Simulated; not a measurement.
Level of theory: DFT PBE, scalar-relativistic, plane waves, PAW. Settings: cutoff 420 eV, Γ-centred meshes no coarser than 0.19 Å⁻¹ for metals and 0.3 Å⁻¹ for insulators (2π included), Gaussian smearing.

Temperature and zero-point effects are left out. Larger cells and other orderings weren't all tried, so the list isn't exhaustive. The k mesh leaves about 4 meV/atom of noise in metals. No run with spin kept a moment.

Problem. Order these relaxed structures of CrRu3 by energy, lowest first, with the energy over the lowest of them.
A.

```cif
data_structure
_symmetry_space_group_name_H-M 'Pm-3m'
_symmetry_Int_Tables_number 221
_cell_length_a 3.7678
_cell_length_b 3.7678
_cell_length_c 3.7678
_cell_angle_alpha 90.000
_cell_angle_beta 90.000
_cell_angle_gamma 90.000
_cell_volume 53.49
loop_
_atom_site_label
_atom_site_type_symbol
_atom_site_symmetry_multiplicity
_atom_site_Wyckoff_symbol
_atom_site_fract_x
_atom_site_fract_y
_atom_site_fract_z
_atom_site_occupancy
Cr1 Cr 1 a 0.00000 0.00000 0.00000 1
Ru1 Ru 3 c 0.00000 0.50000 0.50000 1
```

B.

```cif
data_structure
_symmetry_space_group_name_H-M 'Pm-3n'
_symmetry_Int_Tables_number 223
_cell_length_a 4.7822
_cell_length_b 4.7822
_cell_length_c 4.7822
_cell_angle_alpha 90.000
_cell_angle_beta 90.000
_cell_angle_gamma 90.000
_cell_volume 109.37
loop_
_atom_site_label
_atom_site_type_symbol
_atom_site_symmetry_multiplicity
_atom_site_Wyckoff_symbol
_atom_site_fract_x
_atom_site_fract_y
_atom_site_fract_z
_atom_site_occupancy
Cr1 Cr 2 a 0.00000 0.00000 0.00000 1
Ru1 Ru 6 c 0.00000 0.50000 0.25000 1
```

Solution. A (0 meV/atom), B (233 meV/atom).

Time and hardware: 4 of the runs behind this (PBE cell relaxation; inputs of 2 to 8 atoms) took 10 s to 2.3 min of wall time each, on 1 to 2 threads of Arm Neoverse V1 or Intel Xeon 6975P-C (Granite Rapids). Launch command of the longest: `dft run input.yaml --threads 1 --pin off --max-ram 2560MiB --backend cpu --events-out ev --progress --plain --runs-dir out`. The hosts were shared, and the program was a development build.
